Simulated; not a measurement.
Ti₂N:
```xyz
6
Lattice="4.9022 0.0000 0.0000 0.0000 4.9022 0.0000 0.0000 0.0000 3.0034" Properties=species:S:1:pos:R:3 pbc="T T T"
Ti     3.9078     0.9945     1.5017
Ti     0.9945     3.9078     1.5017
Ti     1.4567     1.4567     0.0000
Ti     3.4456     3.4456     0.0000
N      2.4511     2.4511     1.5017
N      0.0000     0.0000     0.0000
```

Relaxed with PBEsol. Special points in fractions of this cell's reciprocal vectors: Γ (0.000, 0.000, 0.000); X (0.000, 0.500, 0.000); M (0.500, 0.500, 0.000); Z (0.000, 0.000, 0.500); R (0.000, 0.500, 0.500); A (0.500, 0.500, 0.500).

**Question.** List the band energies nearest the Fermi level at these points for PBEsol (plane waves, PAW).

**Answer.** In eV from the Fermi level; about four levels below and three above (degenerate sets whole), none deeper than 8.9 eV; points with the same levels are listed once.

```tsv
k	below	above
Γ	-3.73 -3.36 -1.90 -0.28	0.42 0.55 0.92 0.92
X	-1.98 -1.98 -0.90 -0.90	1.11 1.11 1.26 1.26
M	-1.40 -1.40 -1.03 -1.03	0.98 0.98 1.08 1.08
Z	-1.19 -1.19 -1.16 -1.16	1.78 1.78 2.26 2.26
R	-1.14 -1.14 -0.72 -0.72	1.40 1.40 2.46 2.46
A	-0.76 -0.76 -0.75 -0.75	0.90 0.90 2.26 2.26
```

Space group P4_2/mnm (anti-rutile). The first step of the workflow began from a Materials Project structure, measured or hypothetical; the Crystallography Open Database files this formula in space group No. 136, but the cells were not matched. Whether it is the stable phase at ambient conditions was not checked. The PBEsol relaxation kept the symmetry of its start; of distortions, only those at the zone centre were tested. The run is not spin-polarised.

Potentials: the later of the program's two PAW sets.
